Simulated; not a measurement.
Task: Name crystals whose computed values (PBEsol (plane waves, PAW)) fall in these windows: Θ_D (K) 200 to 280; B₀ by P(V) fit (GPa) 80 to 110.

Result: 

```
crystal                                       Θ_D (K)  B₀ by P(V) fit (GPa)
--------------------------------------------  -------  --------------------
Zr, hcp (Mg type)                                 243                  97.6
ScAg, CsCl type                                   277                  92.4
Bi2TeO2, P-3m1 (Bi on 2d, Te on 1b, O on 2d)      249                  87.4
LaN, zinc blende                                  215                  91.8
GaAs, rock salt                                   254                  81.5
```
Others may fit too.

Built on a structure type that need not be the filed one of that space group: ScAg, CsCl type. Typed or built starts, not in the databases checked: Bi2TeO2, P-3m1 (Bi on 2d, Te on 1b, O on 2d); LaN, zinc blende; GaAs, rock salt. Not the usual ambient phase: GaAs, rock salt (usually zinc blende); LaN, zinc blende (usually rock salt); Bi2TeO2, P-3m1 (usually tetragonal, I4/mmm). Standing as an ambient phase not checked: ScAg, CsCl type. All cells were relaxed under the symmetry of their starts (and spin orders); stability against distortions was not tested throughout. Named crystals with no word on spin ran without spin polarisation. Spin–orbit coupling is left out wherever it is not named.

Potentials: the earlier of the program's two PAW sets. The files were generated under PBE; for other functionals the program regenerates the frozen cores, and for LDA and PBEsol the local potential too.
